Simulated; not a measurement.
# RaSi₂ (MoSi2-type structure)

Method: PBEsol, scalar-relativistic; no spin polarisation; PAW, 600 eV, Γ-centred 12×12×12 mesh, 0.05 eV Gaussian smearing; PAW files: the program's generated set soft_2.

```
CELL_PARAMETERS angstrom
-1.75855 1.75855 5.90476
1.75855 -1.75855 5.90476
1.75855 1.75855 -5.90476
ATOMIC_POSITIONS crystal
Ra 0.00000 0.00000 0.00000
Si 0.28636 0.28636 0.00000
Si 0.71364 0.71364 0.00000
```

The cell came from substitution into a structure type; whether the compound takes it is for experiment to say.

The run above is the reference. The same cell was run again with other input settings; several of them aren't fit for production, so the rows show the settings' effect and aren't properties of the material.

| keys changed | outcome | ΔE (meV/atom) | P (GPa) | gap on the mesh (eV) | cell moment (μB) | largest force component (eV/Å) | SCF iterations | rough core-seconds | new warnings |
| --- | --- | --- | --- | --- | --- | --- | --- | --- | --- |
| none (reference) | converged | 0.0 | 0.0 | metal | – | 0.010 | – | – | – |
| scf.occupations.method: "gaussian" → "fermi_dirac"; scf.occupations.width: 0.05 → 0.001 | converged | 0.0 | 0.0 | metal | – | 0.006 | 9 | 50 | – |
| hamiltonian.xc: "pbesol" → "pbe"; hamiltonian.dispersion: "d3bj" | converged | – | 0.1 | metal | – | 0.011 | 8 | 60 | – |

ΔE is the energy with the smearing extrapolated to zero. It is left out where the change alters the Hamiltonian or the spin treatment. The varied runs start from atomic densities (corrected by the program's trained start where that serves), with the default search for lower states unless a row changes it.

Question: What happens with these changes: accuracy: "high"; hamiltonian.pseudopotentials: {"kind": "nc"}?

Answer: outcome refused, SCF iterations 0, rough core-seconds 0.1.

In «hamiltonian.xc: "pbesol" → "pbe"; hamiltonian.dispersion: "d3bj"» the pressure rises though a dispersion correction pulls inward, so the other changes outweigh it.

Of the reference: Scalar-relativistic only: spin–orbit splittings of the heavy atoms' levels are missing.

Hardware for the timed runs behind this: 4 threads of Arm Neoverse N1. The hosts were shared with other jobs. The program was a development build.
